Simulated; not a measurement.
TePt:
```
TePt
1.0
    1.99703    -5.37916     0.00000
    1.99703     5.37916     0.00000
    0.00000     0.00000     3.92951
Te Pt
2 2
Direct
  0.64414   0.35586   0.25000
  0.35586   0.64414   0.75000
  0.89628   0.10372   0.25000
  0.10372   0.89628   0.75000
```

This is the PBE-relaxed structure.

**Question.** All from the unnamed program at the PBE level (PAW), unless another level is named. Estimate the electronic character.

**Answer.** metallic (no gap).

**Question.** Next, the formation energy from the elements (no fitted shifts)?

**Answer.** -0.12 eV/atom.

**Question.** What about the density of states at the Fermi level?

**Answer.** 0.57 states/eV per atom (mean over ±0.08 eV).

Space group Cmcm. The start of the workflow was typed in or built on a structure type; neither database checked (COD, Materials Project) lists it. COD files the formula under space group No. 166, 194, so this cell is another polymorph or a model. Its standing as an ambient phase is unchecked. The PBE relaxation kept the symmetry of its start; its stability against distortions is not shown here. No spin polarisation was allowed. The references are the lowest solids computed at this level, not always the standard phases. Scalar-relativistic: spin–orbit coupling is off unless named, which matters more the heavier the elements.

Potentials: the earlier of the program's two PAW sets.
